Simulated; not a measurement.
# antiAuCu3-structured Cm3Tl

Level of theory: DFT, PBEsol, scalar-relativistic, collinear spin; plane waves to 420 eV with PAW datasets, 6×6×6 k-mesh, Gaussian smearing of 0.05 eV. The datasets are the program's generated set soft_2.

```yaml
crystal:
  lattice:
    - [4.78350, 0.00000, 0.00000]
    - [0.00000, 4.78350, 0.00000]
    - [0.00000, 0.00000, 4.78350]
  atoms:
    - { symbol: Cm, position: [0.00000, 0.50000, 0.50000] }
    - { symbol: Cm, position: [0.50000, 0.50000, 0.00000] }
    - { symbol: Cm, position: [0.50000, 0.00000, 0.50000] }
    - { symbol: Tl, position: [0.00000, 0.00000, 0.00000] }
```

The start was a prototype's sites filled with these elements, not a measured cell.

Magnetic state: ferromagnetic, site spin moments Cm 7.07 μB.

Path: Γ–X–M–Γ–R–X | R–M, with Γ = (0.000, 0.000, 0.000), X = (0.000, 0.500, 0.000), M = (0.500, 0.500, 0.000), R = (0.500, 0.500, 0.500) in reciprocal vectors of the calculation's cell.

Bands as a text map, energy in eV from the Fermi level (dashes), each leg drawn with the same width, + spin up, o spin down, # both:
```
  2.86 |#o  ##o+#    +++# ooo#o##+o ##   #o+##oo#  ++
  2.57 | oooo#++ o   +  +oo o    ooo oooo+++ +   #+  
  2.29 |  oo  +o#oo+++++#oooo o  o + + +oooo  +  +o++
  2.00 |      o++++oo  # o     oo +    oo ++   +   o 
  1.71 |++   o ++######oo+o++++ oo  o # oo#+oo o#oo##
  1.43 | ++ooo##o      +oo+o+  #+ ##o#oo   #ooo##++  
  1.14 |oo####oo#ooooooooo###ooooo######o##o#####oooo
  0.86 |ooo##oooo#oooooo##o#oo#oo#ooooo##oooooooo#ooo
  0.57 |oooooo#####ooooooo#oooooo#ooooooo###oooooo#oo
  0.29 |oooooooooo##oo#o##ooooo+#ooooooo#oooooooooo##
  0.00 |ooooo#ooooo#######oooooo-+o###-##ooo####oo###
 -0.29 |  oo       ++#o#  +oo o + +#oo###+  ooo+++ooo
 -0.57 |oo  #ooo#++oo   ++o ooo   #   o#+o#o   o#o   
 -0.86 |   +++++ooo ++++#o+#   #o#      o##+   ooo ++
 -1.14 | +#++ +###+#o   ooo++ +oo oooo ++ o#ooo  +#  
 -1.43 |+++o oo  +# +###+#+++++++    o   #+   oo + ##
 -1.71 |++  o  ++++o    o  ++++ ++ o  # o ++    o    
 -2.00 |  +  ++     oooo  +       +    o +      +oooo
 -2.29 |   ++      + o o +        o+ + o+      +     
 -2.57 |            #+++###     ++++++++    +++++++++
 -2.86 |++###++++++#+++++++#+++###++++++#++++++++++++
 -3.14 |##+++#++++#+++++++++###++++++++++#+++++++++++
 -3.43 |++++++o  o++++++++++++++++++++++++o +++++++++
 -3.71 |       oo  +    ++       +      +  o         
 -4.00 |+++++     +       +++++++                    
 -4.29 |     +   +                       +           
 -4.57 |      +++                         ++         
 -4.86 |                                             
        Γ      X      M      Γ      R      XR       M
```

(1) By these bands, is it a metal or an insulator, and if it has a gap, where are the band edges on this path?

Answer:

(1) A metal: bands cross the Fermi level.

Without a U the 5f levels of Cm lie too near the Fermi level, so their share of the states there, and what hangs on it, is overstated. Scalar-relativistic only: spin–orbit splittings of the heavy atoms' levels are missing. The program found that the saved state from which it went on wasn't the lowest. Site moments are of spin, integrated over atomic spheres. No antiparallel order was tried.

Run time: the run behind this (4 atoms in its input, 2 SCF iterations) took 15 s of wall time on 4 threads (processor not recorded). The program was a development build.
